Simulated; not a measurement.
NiO (nearly rock salt), relaxed and computed with several functionals (plane waves, PAW).

```json
[
 {"functional": "r²SCAN", "a (Å)": "2.949", "c (Å)": "7.194", "V (Å³/atom)": "9.03", "gap (eV)": "2.39", "ΔH_f (eV/atom)": "-1.15", "B₀ by P(V) fit (GPa)": "217", "electron conductivity mass (mₑ)": "1.1"},
 {"functional": "PBEsol", "a (Å)": "[?]", "c (Å)": "[?]", "V (Å³/atom)": "[?]", "gap (eV)": "[?]", "ΔH_f (eV/atom)": "[?]", "B₀ by P(V) fit (GPa)": "[?]", "electron conductivity mass (mₑ)": "[?]"},
 {"functional": "PBE", "a (Å)": "2.972", "c (Å)": "7.231", "V (Å³/atom)": "9.22", "gap (eV)": "0.94", "ΔH_f (eV/atom)": "-0.61", "B₀ by P(V) fit (GPa)": "193", "electron conductivity mass (mₑ)": "0.95"}
]
```

Task: Fill in the missing entries.

Result: 
- PBEsol, a (Å): 2.924
- PBEsol, c (Å): 7.089
- PBEsol, V (Å³/atom): 8.75
- PBEsol, gap (eV): 0.73
- PBEsol, ΔH_f (eV/atom): -0.60
- PBEsol, B₀ by P(V) fit (GPa): 222
- PBEsol, electron conductivity mass (mₑ): 0.90

Spin orders computed, not proven ground states: NiO, nearly rock salt with r²SCAN antiferromagnetic; NiO, nearly rock salt with PBEsol antiferromagnetic; NiO, nearly rock salt with PBE antiferromagnetic. All cells were relaxed under the symmetry of their starts (and spin orders); stability against distortions was not tested throughout. Cells of antiferromagnets are given as chemical subcells. No Hubbard U is applied.

Potentials: the earlier of the program's two PAW sets. The files were generated under PBE; for other functionals the program regenerates the frozen cores, and for LDA and PBEsol the local potential too.

The program is a plane-wave DFT code.

Formation energies count from the lowest solids of the elements computed at the same level, not from gases.
